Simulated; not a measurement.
Given:

Co:
```xyz
2
Lattice="2.4561 0.0000 0.0000 -1.2281 2.1271 0.0000 0.0000 0.0000 3.9682" Properties=species:S:1:pos:R:3 pbc="T T T"
Co     1.2281     0.7090     0.9920
Co     0.0000     1.4180     2.9761
```
The run is spin-polarised.

This is the PBEsol-relaxed structure.

Q: All from DFT-PBEsol with PAW potentials, unless another level is named. Estimate the magnetic order.

A: ferromagnetic.

Space group P6_3/mmc (hcp (Mg type)). The cell was relaxed with PBEsol under the symmetry of its start. Magnetic state: ferromagnetic, chosen from 5 collinear starts compared on coarse meshes (ties went to the first, and starts can fall back to one state), not a proven ground state. Textbook magnetic order: ferromagnetic.

Potentials: the later of the program's two PAW sets.
